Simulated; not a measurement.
With plane-wave PAW LDA, HfO$_{2}$ in the fluorite structure (Fm-3m) relaxes to a = 5.002 Å. Hf has 8 nearest neighbours from 2.17 Å (cubic); O has 4 nearest neighbours from 2.17 Å (tetrahedral). Its formation energy from the elements is -348 kJ/mol of atoms, with no fitted shifts.

It is gapped at this level: 3.66 eV (direct). The valence maximum lies at X and the conduction minimum at X (3 equivalent valleys). Electrons at the band edge weigh 0.68, 0.68, 1.1 mₑ (principal values). The hole mass is 0.28, 3.0, 3.0 mₑ (principal values).

The bulk modulus is 282 GPa. The relaxed-ion elastic constants in GPa are C11 = 606, C12 = 120, C44 = 75.0. The elastic constants imply a Debye temperature near 506 K. Perturbation theory gives ε∞ = 5.40. Letting the ions move raises it to ε0 = 34.8. Born charges are Hf +5.59, O -2.79 e. The phonon dispersion is unstable, down to 156i cm⁻¹. Without the LO–TO term the highest mode at Γ lies at 596 cm⁻¹.

This is a known high-temperature phase of the composition, computed here at zero pressure and temperature. The cell was relaxed with LDA under the symmetry of its start. No spin polarisation was allowed. The references are the lowest solids computed at this level, not always the standard phases (solids in place of the gases). Scalar-relativistic: spin–orbit coupling is off unless named, which matters more the heavier the elements.

Potentials: the earlier of the program's two PAW sets. The files were generated under PBE; for other functionals the program regenerates the frozen cores, and for LDA and PBEsol the local potential too.
